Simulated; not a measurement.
AlBN$_{2}$ (chalcopyrite, I-42d) at seven volumes, the unnamed program at the PBE level (PAW), shape and atoms relaxed at each. One row is withheld.

```
V (Å³/atom)  P (GPa)  gap on the k-mesh (eV)
-----------  -------  ----------------------
7.363          28.92                    2.63
7.606          17.94                    2.75
7.849           8.36                    2.83
8.091           0.02                    2.89
8.334          -7.23                    2.94
8.577              ?                       ?
8.820         -18.96                    3.00
```

Fit the shown pressures and predict the withheld one.

P = (3/2)B₀(x^(7/2) − x^(5/2))[1 + (3/4)(B′ − 4)(x − 1)] with x = (V₀/V)^(2/3). Least squares on the six rows gives V₀ = 8.092 Å³/atom, B₀ = 258 GPa, B′ = 3.65. At V = 8.577, x = 0.9619 and P = -13.50 GPa. The run itself gave -13.51 GPa.

Do the same for the gap.

A parabola in y = ln(V/V₀) gives E_g = 2.89 + (1.9)y + (-9)y² eV; at y = 0.0582 that is 2.98 eV. The run gave 2.98 eV.

The start of the workflow was typed in or built on a structure type; neither database checked (COD, Materials Project) lists it. Its standing as an ambient phase is unchecked. Symmetry was held in the PBE relaxation; its stability against distortions is not shown here.

Potentials: the earlier of the program's two PAW sets.
